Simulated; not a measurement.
NbSiO:
```xyz
6
Lattice="3.2675 0.0000 0.0000 0.0000 3.2675 0.0000 0.0000 0.0000 6.8941" Properties=species:S:1:pos:R:3 pbc="T T T"
Nb     0.0000     1.6337     4.8330
Nb     1.6337     0.0000     2.0612
Si     0.0000     0.0000     0.0000
Si     1.6337     1.6337     0.0000
O      1.6337     0.0000     4.2029
O      0.0000     1.6337     2.6913
```

Relaxed with r²SCAN.

Q: Give the Bader charges and basin volumes of the independent atoms, r²SCAN (plane waves, PAW).

A: 

| atom | Bader charge (e) | Bader volume (Å³) |
|---|---|---|
| Nb1 | +1.66 | 12.3 |
| Si3 | -0.36 | 13.3 |
| O5 | -1.30 | 11.1 |

Space group P4/nmm. The start of the workflow was typed in or built on a structure type; neither database checked (COD, Materials Project) lists it. Whether it is the stable phase at ambient conditions was not checked. Symmetry was held in the r²SCAN relaxation; whether a distortion lowers the energy is not shown. The workflow began spin-polarised and lost its moments.

Potentials: the earlier of the program's two PAW sets. The files were generated under PBE; for other functionals the program regenerates the frozen cores, and for LDA and PBEsol the local potential too.
